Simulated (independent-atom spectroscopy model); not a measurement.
Simulated: refractive index n = 1 − δ + i β from Henke atomic scattering factors, independent atoms; the tables cover 30 eV to 30 keV.

The intended calculation: La₂Nb₂N₂O₅, density 6.163 g/cm³, photon energy 1740 eV.

Question: The run returned δ = 3.256e-05 and β = 7.966e-06. What was wrong with the input?

Answer: The density was typed ten times too small, and δ and β scale with it. The sound input gives δ = 3.256e-04 and β = 7.966e-05. The typed input was:

```yaml
formula: La2Nb2N2O5
density: 0.6163   # g/cm3
photon_energy: 1740   # eV
```
